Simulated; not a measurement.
The relaxed structure here is a generated cell of CrI3: the first start was made by placing the elements on the sites of a structure type, and the end was not matched to a known phase here, so it may be hypothetical. Known forms of CrI3 include space group No. 148.

The end point of a relaxation of CrI₃. Computed with r2SCAN (plane waves to 500 eV, PAW, scalar-relativistic).

```
CELL_PARAMETERS angstrom
      5.55368     0.00000     0.00000
      0.00000     5.55368     0.00000
      0.00000     0.00000     5.55368
ATOMIC_POSITIONS crystal
  Cr 0.00000 0.00000 0.00000
  I  0.50000 0.00000 0.00000
  I  0.00000 0.00000 0.50000
  I  0.00000 0.50000 0.00000
```

### Question
Find the space group and the Wyckoff positions (tolerance 0.01 Å).

### Answer
Space group Pm-3m (No. 221); a = b = c = 5.554 Å, α = β = γ = 90.00°

```
atom  site  symmetry       x       y       z
----  ----  --------  ------  ------  ------
Cr      1a      m-3m  0.0000  0.0000  0.0000
I       3d    4/mm.m  0.0000  0.0000  0.5000
```

This is the ReO3 type.

### Question
Give the shortest distances between elements (the closest pairs, up to four, under 3.6 Å).

### Answer
Cr–I 2.78 Å.

The volume per atom is 42.82 Å³. The density comes out as 4.19 g/cm³. The band gap comes out as no gap (metallic), the density of states at the Fermi level is about 0.92 states/eV/atom (0.05 eV Fermi–Dirac broadening, 9×9×9 k-mesh) and the magnetic moment is net 0.84 μB/atom, ferromagnetic.

Spin state reached: ferromagnetic (net 0.84 μB/atom), from parallel starting moments; other spin orders were not run from this start.

The run could not lose the symmetry of its start, so the end can be a saddle point.

All atoms sit on sites fixed by symmetry, so only the cell could relax.
